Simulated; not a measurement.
Co(PtO$_{2}$)$_{3}$, in the lowest of the structures calculated here: Cmmm (No. 65), oS20; a = 6.990 Å, b = 9.864 Å, c = 3.186 Å, α = 90.00°, β = 90.00°, γ = 90.00°; Co 2c (0.000, 0.500, 0.500); Pt 2d (0.500, 0.500, 0.500); Pt 4e (0.250, 0.250, 0.000); O 4i (0.000, 0.355, 0.000); O 8q (0.216, 0.126, 0.500). Method: PBEsol (plane waves to 420 eV, PAW, scalar-relativistic). Element references, the lowest calculated here: Co (P6₃/mmc, ferromagnetic), Pt (Fm-3m), O (C2/m, ferromagnetic, forced by one molecule a cell; α-O2 is antiferromagnetic); gases are represented by their molecular solids.

Total energies (eV/atom, σ → 0; comparable only within this code, potentials and settings):

| phase | E (eV/atom) |
|---|---|
| Co(PtO2)3 (Cmmm) | -4560.009 |
| Co (P6₃/mmc) | -5092.993 |
| Pt (Fm-3m) | -12383.821 |
| O (C2/m) | -558.291 |

Q: What is the formation energy of this Cmmm form of Co(PtO2)3 from the elements?

A: E_f = -4560.009 − [1 × (-5092.993) + 3 × (-12383.821) + 6 × (-558.291)] / 10 = -0.59 eV/atom (-5.9 eV per formula unit).

Static energies, no anion corrections, no zero-point energy. Values are rounded to 0.01 eV/atom. Spin-orbit coupling is missing from these energies, which matters for elements this heavy. Spin state reached: ferromagnetic (net 0.30 μB/atom); other spin orders were not run from this start. The d or f electrons are treated with no Hubbard U. A magnetic insulating state can be missed without it.
